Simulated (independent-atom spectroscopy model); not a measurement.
Calculated thin-foil intensities (RBEB ionisation, xraylib yields and rates) for an ideal detector. Only a fixed set of main lines is modelled (Kα, Kβ; from Sc Lℓ, Lη, Lα, Lβ1-4,6,15, Lγ1-3; from Gd Mα and Mβ, which are rough), and Siegbahn partners within 80 eV are merged at their weighted mean. Lines under 0.5 % are left out. Conditions: 300 keV beam, spectrum up to 10 keV.

Q: Which composition gives this spectrum?

```csv
energy (keV),relative intensity
0.277,23.2
0.525,92.1
0.677,34.8
2.347,100.0
2.444,51.8
3.954,1.1
4.465,28.8
4.827,12.9
4.897,5.1
5.157,4.6
5.531,2.1
5.804,1.2
9.184,3.5
```

In this model the signal per atom, relative to the largest, is 0.232 for the peak at 0.277, 0.307 for the peak at 0.525, 0.348 for the peak at 0.677, 1.00 for the peak at 2.347, 0.577 for the peak at 4.465.

A. Ba₂Pb₂CO₈F₄
B. Ba₂Pb₃C₃O₆F
C. BaPb₂C₂O₆F₂
D. Ba₂Pb₂C₄O₇F

A: C. Assignments: 0.277 C Kα1,2, 0.525 O Kα1,2, 0.677 F Kα1,2, 2.347 Pb Mα1,2, 2.444 Pb Mβ, 3.954 Ba Lℓ, 4.465 Ba Lα1,2, 4.827 Ba Lβ1, 4.897 Ba Lβ3,4, 5.157 Ba Lβ2,15, 5.531 Ba Lγ1, 5.804 Ba Lγ2,3, 9.184 Pb Lℓ. Intensity over signal per atom gives C 23.2/0.232 ≈ 100, O 92.1/0.307 ≈ 300, F 34.8/0.348 ≈ 100, Pb 100.0/1.00 ≈ 100, Ba 28.8/0.577 ≈ 50, in the ratio 2 : 6 : 2 : 2 : 1.
